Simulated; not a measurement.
SrTiO₃:
```xyz
5
Lattice="3.8542 0.0000 0.0000 0.0000 3.8542 0.0000 0.0000 0.0000 3.8542" Properties=species:S:1:pos:R:3 pbc="T T T"
Sr     0.0000     0.0000     0.0000
Ti     1.9271     1.9271     1.9271
O      0.0000     1.9271     1.9271
O      1.9271     1.9271     0.0000
O      1.9271     0.0000     1.9271
```

x, y and z are the axes in which the lattice vectors are written.

**Question.** Give the high-frequency dielectric tensor and the Born effective charge tensors of the independent atoms from DFPT, LDA in a plane-wave PAW code.

**Answer.** 
ε∞:
```
6.30  0.00  0.00
0.00  6.30  0.00
0.00  0.00  6.30
```
Z* of atom 1 (Sr), rows: field, columns: displacement, in e:
```
2.56  0.00  0.00
0.00  2.56  0.00
0.00  0.00  2.56
```
Z* of atom 2 (Ti), rows: field, columns: displacement, in e:
```
7.32  0.00  0.00
0.00  7.32  0.00
0.00  0.00  7.32
```
Z* of atom 3 (O), rows: field, columns: displacement, in e:
```
-5.76   0.00   0.00
 0.00  -2.06   0.00
 0.00   0.00  -2.06
```

Space group Pm-3m (cubic perovskite). Symmetry was held in the LDA relaxation. At this level the phase is dynamically unstable (imaginary phonons). No spin polarisation was allowed. Spin–orbit coupling is left out wherever it is not named.

Potentials: the later of the program's two PAW sets.
